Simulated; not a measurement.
BCl₃ in space group P6_3/m (No. 176; Cl on 6h, B on 2c) under volume change, plane-wave PAW r²SCAN+D4, shape and atoms relaxed at each volume.

```
V (Å³/atom)  E − E(relaxed) (meV/atom)  P (GPa)  gap on the k-mesh (eV)
-----------  -------------------------  -------  ----------------------
23.490                             5.4     0.86                    4.87
24.264                             [?]      [?]                     [?]
25.039                             0.5     0.22                    5.01
25.813                             0.0     0.00                    5.06
26.588                             [?]      [?]                     [?]
27.362                             1.5    -0.29                    5.14
28.136                             3.1    -0.39                    5.19
```

Complete the blanks.


- 24.264, E − E(relaxed) (meV/atom): 2.2
- 24.264, P (GPa): 0.49
- 24.264, gap on the k-mesh (eV): 4.95
- 26.588, E − E(relaxed) (meV/atom): 0.4
- 26.588, P (GPa): -0.15
- 26.588, gap on the k-mesh (eV): 5.11

What does a third-order Birch–Murnaghan fit give for V₀, B₀ and B′?

V₀ = 25.83 Å³/atom, B₀ = 6.3 GPa, B′ = 7.7.

How does the gap respond to pressure near equilibrium?

dE_g/d ln V ≈ 1.7 eV, so dE_g/dP = −(dE_g/d ln V)/B₀ ≈ -270 meV/GPa (for the gap sampled on this mesh).

The workflow started from an entry of the Crystallography Open Database (COD). Whether it is the stable phase at ambient conditions was not checked. Symmetry was held in the r²SCAN+D4 relaxation; its stability against distortions is not shown here.

Potentials: the later of the program's two PAW sets.
